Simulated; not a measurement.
A run. Input:

Input:
```yaml
crystal:
  lattice:
    - [0.0, 2.2012602338, 2.2012602338]
    - [2.2012602338, 0.0, 2.2012602338]
    - [2.2012602338, 2.2012602338, 0.0]
  atoms:
    - { symbol: Al, position: [0.0, 0.0, 0.0] }
    - { symbol: N, position: [0.75, 0.75, 0.75] }
kpoints:
  mp_grid: { grid: [11, 11, 11] }
basis: { xc_grid: 2 }
hamiltonian:
  xc: pbe
  pseudopotentials: { paw: { folder: ./paw }, kind: paw }
scf:
  occupations: { method: gaussian, width: 0.01 }
relax:
  f_tol: 0.01
  max_steps: 60
  cell: { stress_tol: 0.03 }
output: { eigenvalues: true }
```

Output (shortened):

```
Pseudopotential: Al, paw, valence charge 3
Pseudopotential: N, paw, valence charge 5
Functional definition: PBE
Crystal: 2 atoms, lattice volume = 21.333 Å³
Basis set: ecut = 420 eV, 411 PW (Γ), exchange–correlation on 48×48×48 points (8 copies of the dense FFT grid, shifted against one another)
Bands: 8, of which v1, the nominal top of the filled ones, is band 4 counted from 1 (3 counted from 0)
Symmetry: 24 space group operations
Space group: F-43m (ITA 216), of the structure as read, at distance tolerance 2.8e-5 Å
k-points: 56 of 1331 (time reversal used)
SCF iter   1: F=—  HF=-925.614744 eV  |F-HF|=—  |Δ(HF+E_count)|=         —  Δρ=1.35e-1  dr2=4.83e0  ethr=3.10e-3  ⟨swp⟩=4.4  Hψ=3229  notcnv=0
preconditioner: auto → none
SCF iter   2: F=—  HF=-924.443696 eV  |F-HF|=—  |Δ(HF+E_count)|=    1.17e0  Δρ=7.78e-2  dr2=7.89e-1  ethr=3.10e-3  ⟨swp⟩=3.0  Hψ=1505  notcnv=0
SCF iter   3: F=—  HF=-924.223363 eV  |F-HF|=—  |Δ(HF+E_count)|=   2.20e-1  Δρ=2.32e-2  dr2=5.78e-2  ethr=3.10e-3  ⟨swp⟩=2.4  Hψ=1074  notcnv=0
SCF iter   4: F=—  HF=-924.216898 eV  |F-HF|=—  |Δ(HF+E_count)|=   6.46e-3  Δρ=1.59e-3  dr2=2.94e-4  ethr=7.23e-4  ⟨swp⟩=2.0  Hψ=752  notcnv=0
SCF iter   5: F=—  HF=-924.216805 eV  |F-HF|=—  |Δ(HF+E_count)|=   9.30e-5  Δρ=4.27e-4  dr2=1.06e-5  ethr=3.68e-6  ⟨swp⟩=2.8  Hψ=843  notcnv=0
SCF iter   6: F=—  HF=-924.216783 eV  |F-HF|=—  |Δ(HF+E_count)|=   2.28e-5  Δρ=3.09e-5  dr2=1.26e-7  ethr=1.33e-7  ⟨swp⟩=2.0  Hψ=672  notcnv=0
SCF iter   7: F=-924.216783 eV  HF=-924.216783 eV  |F-HF|=3.18e-9  |Δ(HF+E_count)|=   7.25e-8  Δρ=4.02e-6  dr2=2.08e-9  ethr=1.25e-9  ⟨swp⟩=4.9  Hψ=2122  notcnv=0
SCF 1 converged in 7 iterations: F = -924.216783 eV  dr2 = 2.08e-9
relax step   1: F+E_penalty+E_count = -924.21678271 eV  Δ(F+E_penalty+E_count) = +0.000e0 eV  max|allowed force component| = 2.128e-16 eV/Å  Δτ_max = 0.0000 Å  P = +0.001 GPa  Ω = 21.333 Å³  (7 SCF iters, dr2 threshold 1.00e-7 eV, accepted)
Crystal: 2 atoms, lattice volume = 21.333 Å³
iter 1 solved again at ethr=6.46e-8 eV; its pass at ethr=3.10e-3 eV (dr2=5.17e-6 eV) is discarded
SCF iter   1: F=—  HF=-924.216806 eV  |F-HF|=—  |Δ(HF+E_count)|=         —  Δρ=3.86e-6  dr2=1.50e-9  ethr=6.46e-8  ⟨swp⟩=2.9  Hψ=4702  notcnv=0
preconditioner: auto → none
SCF iter   2: F=—  HF=-924.216783 eV  |F-HF|=—  |Δ(HF+E_count)|=   2.37e-5  Δρ=3.07e-6  dr2=1.44e-9  ethr=1.88e-11  ⟨swp⟩=2.2  Hψ=690  notcnv=0
SCF iter   3: F=—  HF=-924.216783 eV  |F-HF|=—  |Δ(HF+E_count)|=  8.57e-10  Δρ=1.47e-6  dr2=3.96e-10  ethr=1.80e-11  ⟨swp⟩=2.3  Hψ=643  notcnv=0
SCF iter   4: F=—  HF=-924.216783 eV  |F-HF|=—  |Δ(HF+E_count)|=  1.59e-10  Δρ=4.16e-7  dr2=2.80e-11  ethr=4.96e-12  ⟨swp⟩=2.1  Hψ=626  notcnv=0
SCF iter   5: F=-924.216783 eV  HF=-924.216783 eV  |F-HF|=2.61e-12  |Δ(HF+E_count)|=  3.30e-12  Δρ=1.88e-7  dr2=5.56e-12  ethr=1.00e-12  ⟨swp⟩=3.1  Hψ=1571  notcnv=0
SCF 2 converged in 5 iterations: F = -924.216783 eV  dr2 = 5.56e-12
relax step   2: F+E_penalty+E_count = -924.21678271 eV  Δ(F+E_penalty+E_count) = -4.472e-10 eV  max|allowed force component| = 1.897e-16 eV/Å  Δτ_max = 0.0000 Å  P = +0.001 GPa  Ω = 21.333 Å³  stress off target by 5.58e-4 GPa  SCF on the basis re-selected at …
basis re-selected at this cell: Δ(F+E_penalty+E_count) = -4.472e-10 eV, ΔP =  0.000 GPa vs the last step
the relaxation is at rest under the 24 symmetry operations that the run kept from its start: a minimum is not shown …
SCF converged after 5 iterations
Stability not checked: this state was not tested for a lower state beside it, because too few of the mixer's solves of this state at the end of the SCF gave a …
Free energy (F): -924.216783 eV
Harris-Foulkes:  -924.216783 eV  (|F-HF|=2.61e-12)
Internal energy: -924.216783 eV  (E = F + TS)
E sigma→0 (E₀):  -924.216783 eV
Fermi energy:    8.434814 eV
--- Per-component energies (eV) ---
  E_band       = 13.722658
  E_kinetic    = 155.713988
  E_local      = -211.345027  (includes V_loc(G=0)·N_el)
  E_nonlocal   = 44.471055
  E_hartree    = 77.731767
  E_xc         = -98.764222
  E_vxc        = -106.612161  (∫ρ·V_xc dr)
  E_paw        = -597.748189  (= ΣΔE_a)
  E_vpaw       = -23.969550  (= ΣTr[D̂ρ^β])
  E_aug_tail   = 0.000843  (compensation charges beyond the density's cutoff)
  E_ewald      = -294.276998
  E_smearing   =  0.000000  (= −TS)
  E_closure    = 0.000000  (closes the sum)
  Σ components = -924.216783   (vs F -924.216783, Δ=0.00e0)
  [band-id]    e_kinetic+e_local+e_nonlocal+2·e_hartree+e_vxc+e_vpaw+e_augmentation_tail = 13.722683   (vs E_band 13.722658, Δ=2.43e-5)
--- Forces (eV/Å), atoms counted from 1 ---
  atom   1  Al     0.00000000     0.00000000     0.00000000
  atom   2  N      0.00000000     0.00000000     0.00000000
  max |Σ_I F_I| component: 1.39e-16 eV/Å
--- Stress (GPa, compression-positive) ---
        0.000558       0.000000       0.000000
        0.000000       0.000558       0.000000
        0.000000       0.000000       0.000558
  P = ⅓ Tr σ = 0.0006 GPa (0.006 kbar)
--- Band table (eV; the first three rows and the last of 56) ---
  k-point 0: bands = ["-8.1098", "6.7188", "6.7188", "6.7188", "10.6993", "19.0659", "19.0659", "19.0659"]
  k-point 1: bands = ["-7.9922", "6.0311", "6.6764", "6.6764", "11.2703", "18.7390", "19.1784", "19.1784"]
  k-point 2: bands = ["-7.6546", "4.6294", "6.5671", "6.5671", "12.3017", "18.0321", "19.1980", "19.1980"]
  k-point 55: bands = ["-5.5003", "2.8739", "3.2501", "4.4298", "12.6854", "17.4868", "18.6456", "19.0056"]
--- Relaxed structure (1 steps of the walk, 1 accepted, 1 SCFs on fresh bases) ---
  F+E_penalty+E_count = -924.21678271 eV   max|allowed force component| = 1.897e-16 eV/Å   (the final SCF, on the basis selected at the relaxed cell)
  cell:  # Å, volume = 21.3326 Å³
    - [0.0, 2.2012602338, 2.2012602338]
    - [2.2012602338, 0.0, 2.2012602338]
    - [2.2012602338, 2.2012602338, 0.0]
  atoms:
    - { symbol: Al, position: [0.0, 0.0, 0.0] }
    - { symbol: N, position: [0.75, 0.75, 0.75] }
```

Cost: about 4 core-seconds (a rough figure) on shared cores.

The cell was relaxed with PBE under the symmetry of its start.

Potentials: the earlier of the program's two PAW sets.

The program is a plane-wave DFT code.
